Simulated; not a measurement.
AlN (rock salt), relaxed with PBE (plane waves, PAW): a = 4.071 Å, b = 4.071 Å, c = 4.071 Å, α = 90.00°, β = 90.00°, γ = 90.00°.

```
Property                         Value
-------------------------------  -----
gap (eV)                          4.44
ΔH_f (eV/atom)                   -1.19
B₀ by P(V) fit (GPa)               251
K_Hill (GPa)                       252
G_Hill (GPa)                       215
electron conductivity mass (mₑ)   0.39
Θ_D (K)                           1180
```

The same phase is relaxed and computed with r²SCAN in the same code. What are the cell and these values now?

a = 4.038 Å, b = 4.038 Å, c = 4.038 Å, α = 90.00°, β = 90.00°, γ = 90.00°.

- gap (eV) = 5.52
- ΔH_f (eV/atom) = -1.46
- B₀ by P(V) fit (GPa) = 276
- K_Hill (GPa) = 276
- G_Hill (GPa) = 240
- electron conductivity mass (mₑ) = 0.39
- Θ_D (K) = 1230

Not the usual ambient phase: AlN, rock salt. All cells were relaxed under the symmetry of their starts (and spin orders); stability against distortions was not tested throughout.

Potentials: the later of the program's two PAW sets.

The program is a plane-wave DFT code.

Formation energies count from the lowest solids of the elements computed at the same level, not from gases.
